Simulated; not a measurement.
A starting guess for SrSi:

```yaml
crystal:
  lattice:
    - [2.41500, -5.66500, 0.00000]
    - [2.41500, 5.66500, 0.00000]
    - [0.00000, 0.00000, 4.04000]
  atoms:
    - { symbol: Sr, position: [0.64000, 0.36000, 0.75000] }
    - { symbol: Sr, position: [0.36000, 0.64000, 0.25000] }
    - { symbol: Si, position: [0.93400, 0.06600, 0.75000] }
    - { symbol: Si, position: [0.06600, 0.93400, 0.25000] }
```

### Question
What pressure and largest force component does the unnamed program at the r²SCAN level (PAW) find here?

### Answer
-0.1 GPa and 0.37 eV/Å.

### Question
Cell and atoms are relaxed under the start's symmetry. What changes?

### Answer
The volume grows by 0.2 % and the energy changes by -4 meV/atom; space group Cmcm. Structure at the end of this first relaxation, on a coarse k-mesh:
```yaml
crystal:
  lattice:
    - [2.40232, -5.66520, 0.00000]
    - [2.40232, 5.66520, 0.00000]
    - [0.00000, 0.00000, 4.07050]
  atoms:
    - { symbol: Sr, position: [0.63862, 0.36138, 0.75000] }
    - { symbol: Sr, position: [0.36138, 0.63862, 0.25000] }
    - { symbol: Si, position: [0.93675, 0.06325, 0.75000] }
    - { symbol: Si, position: [0.06325, 0.93675, 0.25000] }
```

The workflow started from an entry of the Crystallography Open Database (COD). Its standing as an ambient phase is unchecked. Symmetry was held in the r²SCAN relaxation; whether a distortion lowers the energy is not shown.

Potentials: the later of the program's two PAW sets.
